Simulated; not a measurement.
**Bi2Te3 under strain: 209Bi NMR of the central transition**

Cell: a structure deposited in the COD, relaxed with PBE at fixed cell and then changed (z compressed by 3 %, ions relaxed).

```xyz
5
Lattice="2.1930 1.2661 9.8607 -2.1930 1.2661 9.8607 0.0000 -2.5323 9.8607" Properties=species:S:1:pos:R:3 pbc="T T T"
Bi    0.0000    0.0000   11.8564
Bi    0.0000    0.0000   17.7257
Te    0.0000    0.0000    0.0000
Te    0.0000    0.0000    6.1485
Te    0.0000    0.0000   23.4336
```

Atom numbers follow the list; atoms alike are taken as one site, whose name carries the number of the first.

Method: Kohn–Sham DFT, PBE, plane waves and PAW, scalar-relativistic, 420 eV cutoff, Γ-centred 12×12×12 k-points, Fermi–Dirac smearing 0.02 eV.

209Bi has I = 9/2 and Q = -516.0 mb (Pyykkö 2018); at 7.05 T its Larmor frequency is ν₀ = 49.1 MHz (from the bare nuclear moment; shielding lowers the observed one by a per cent or two). Only the quadrupole interaction is simulated: positions count from each site's isotropic chemical shift, and shift anisotropy, dipolar and J coupling are left out.

Problem. What does the 209Bi spectrum (static powder) show for each site?

Solution. 

```
site          first shell  C_Q (MHz)     η  P_Q (MHz)  δ_QIS (ppm)  breadth (kHz)
  Bi  6 Te at 3.06–3.22 Å      -30.1  0.00       30.1         -522            134
```

δ_QIS = −(ν_Q²/30ν₀²)[I(I+1) − 3/4](1 + η²/3) × 10⁶ ppm with ν_Q = 3|C_Q|/[2I(2I−1)]; it falls as 1/B₀² in ppm, and the breadth as 1/B₀ in kHz.

An axis of threefold or higher order runs through Bi, so V_zz lies along it and η is zero.

Spin–orbit coupling is left out, which by the program's warning shifts gradients at and beside heavy atoms such as Bi by some per cent, and by up to a factor of two. Newer work puts Q(²⁰⁹Bi) near −420 mb, which would lower these couplings by about a fifth. With a gap of 0.2 eV on this mesh, the gradients can still move by some per cent as the k-mesh gets denser.

The relaxation (4 steps) took 4.2 min of wall time (4.2 min of CPU time) and 1.4 GiB at its peak, on 1 thread of Intel Xeon Platinum 8259CL CPU @ 2.50GHz (Skylake/Cascade Lake) (x86_64; 16 cores open to the job, memory cap 3.0 GiB, no GPU), a shared host with a load of 0.5 a core.
